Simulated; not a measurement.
ScIn:
```xyz
4
Lattice="3.1888 0.0000 0.0000 0.0000 3.1888 0.0000 0.0000 0.0000 8.7659" Properties=species:S:1:pos:R:3 pbc="T T T"
Sc     0.0000     0.0000     0.0000
In     1.5944     1.5944     2.1915
Sc     0.0000     0.0000     4.3830
In     1.5944     1.5944     6.5744
```
The run started spin-polarised and ended antiferromagnetic, with the Sc layers alternating in spin along c.

Relaxed with r²SCAN. Special points in fractions of this cell's reciprocal vectors: Γ (0.000, 0.000, 0.000); X (0.000, 0.500, 0.000); M (0.500, 0.500, 0.000); Z (0.000, 0.000, 0.500); R (0.000, 0.500, 0.500); A (0.500, 0.500, 0.500).

### Question
List the band energies nearest the Fermi level at these points for r²SCAN in a plane-wave PAW code.

### Answer
In eV from the Fermi level; about four levels below and three above (degenerate sets whole), none deeper than 8.9 eV; points with the same levels are listed once.

```
k                      below                above
---  -----------------------  -------------------
Γ ↑  -5.06 -0.73 -0.68 -0.45  0.86 1.55 2.00 2.00
X ↑  -2.96 -1.72 -1.10 -0.67       0.72 2.09 2.39
M ↑  -2.04 -1.15 -1.15 -0.66       0.88 1.05 1.05
Z ↑  -8.67 -3.56 -3.18 -0.68       0.86 0.93 1.27
R ↑  -3.70 -1.41 -1.39 -0.33       0.84 2.19 2.30
A ↑  -1.76 -1.76 -1.70 -1.70       1.12 1.23 1.40
```

Space group P4/mmm (L1₀ or tetragonal B2). The workflow started from a Materials Project entry (that database holds measured and hypothetical structures alike); the Crystallography Open Database copy checked does not list it. With Sc and In taken as one species the cell comes close to the higher symmetry Fm-3m, so it may be an ordered model of a mixed-site phase. Whether it is the stable phase at ambient conditions was not checked. Symmetry was held in the r²SCAN relaxation, as lowered by the spin order; whether a distortion lowers the energy is not shown. Magnetic state: antiferromagnetic, chosen from 4 collinear starts compared on coarse meshes (ties went to the first, and starts can fall back to one state), not a proven ground state. Other orbital occupations within this spin state were not tried. Point labels and valley counts follow the cell and symmetry of the run, lower than the named group. Scalar-relativistic: spin–orbit coupling is off unless named, which matters more the heavier the elements.

Potentials: the later of the program's two PAW sets.
